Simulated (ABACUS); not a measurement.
A self-consistent single point of TiSi2 (Fddd, 6 atoms in the cell; from Materials Project mp-2582, changed as shown).

```
TiSi2
1.0
    0.00000     4.18727     4.33511
    2.42999     0.00000     4.33511
    2.42999     4.18727     0.00000
Ti Si
2 4
Direct
  0.50000   0.50000   0.50000
  0.75000   0.75000   0.75000
  0.83743   0.16257   0.83743
  0.16257   0.83743   0.16257
  0.41257   0.08743   0.41257
  0.08743   0.41257   0.08743
```

Method: LDA (PW92), numerical atomic orbitals TZDP (confined pseudo-atomic orbitals with Gaussian additions; energy shift 0.01 Ry), PseudoDojo 0.4 standard norm-conserving LDA (tails mended) pseudopotentials (ABACUS).

ABACUS settings:

| key | value |
|---|---|
| basis | TZDP numerical atomic orbitals, energy shift 0.01 Ry |
| KPT | Gamma 8 8 8 0 0 0 |
| basis_type | lcao |
| dft_functional | PWLDA |
| ecutwfc | 100 Ry |
| smearing_method | fd |
| smearing_sigma | 0.00734986 Ry |
| potentials | PseudoDojo 0.4 standard norm-conserving LDA (tails mended) |
| symmetry | 1 |
| symmetry_prec | 1e-05 |
| ks_solver | genelpa |
| scf_nmax | 100 |
| scf_thr | 1.0e-07 |
| mixing_type | pulay |
| mixing_beta | 0.7 |

Results:

| Quantity | Value |
|---|---|
| Number of valence electrons | 40 |
| Number of bands | 30 |
| Number of k-points after the program's reduction | 95 |
| Size of the basis | 166 |
| Number of SCF iterations | 9 |
| Free energy E − TS | -3697.1911 eV |
| Fermi level (on the code's own zero) | 11.70 eV |
| Pressure | -11.06 GPa |

Stress (GPa, positive for compression):
```
-10.60    0.00    0.00
  0.00   -9.89    0.00
  0.00    0.00  -12.68
```

For comparison: a first run was changed to give this one (lattice scaled by 1.02), and from it to this one the free energy goes up by 40.0 meV/atom and the pressure goes from -3.67 to -11.06 GPa.

The atom-centred basis is finite, which shifts total energies and pressures against plane waves. The structure comes from a collection of computed structures, made at another level of theory; the collection holds predicted forms beside known ones. Its lattice was then scaled.

Cost on one core: very roughly 60 core-seconds.

The atomic orbitals were generated for these runs; they are not ABACUS's published sets and were checked against plane waves on a few crystals only.

“Tails mended”: in these copies of the files the far tail of each local potential was reset to the Coulomb form.
